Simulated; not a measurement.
An input:

Input:
```yaml
crystal:
  lattice:
    - [4.5893879406, 0.0, 0.0]
    - [-2.2946939703, 3.9745265444, 0.0]
    - [0.0, 0.0, 10.0280049735]
  atoms:
    - { symbol: In, position: [0.555709857, 0.0, 0.6666666667] }
    - { symbol: In, position: [0.0, 0.555709857, 0.3333333333] }
    - { symbol: In, position: [0.444290143, 0.444290143, 0.0] }
    - { symbol: Sb, position: [0.536491584, 0.0, 0.1666666667] }
    - { symbol: Sb, position: [0.0, 0.536491584, 0.8333333333] }
    - { symbol: Sb, position: [0.463508416, 0.463508416, 0.5] }
kpoints:
  mp_grid: { grid: [10, 10, 4] }
basis: { xc_grid: 2 }
hamiltonian:
  xc: pbesol
  pseudopotentials: { paw: { folder: ./paw }, kind: paw }
scf:
  occupations: { method: gaussian, width: 0.05 }
relax:
  f_tol: 0.002
  max_steps: 60
  cell: { stress_tol: 0.008 }
output: { eigenvalues: true }
```

Question: How many symmetry operations and irreducible k-points will the run report?

Answer: 6 operations, 50 of 400 k-points.

Question: With a cutoff of 420 eV, how many plane waves at Γ?

Answer: 3627.

It took about 120 core-seconds (a rough figure) on shared server cores.

Space group P3_221. The start of the workflow was typed in or built on a structure type; neither database checked (COD, Materials Project) lists it. It is not the phase usual at ambient conditions (space group No. 216). Symmetry was held in the PBEsol relaxation; its stability against distortions is not shown here. Spin–orbit coupling is left out wherever it is not named.

Potentials: the earlier of the program's two PAW sets. The files were generated under PBE; for other functionals the program regenerates the frozen cores, and for LDA and PBEsol the local potential too.

The program is a plane-wave DFT code.
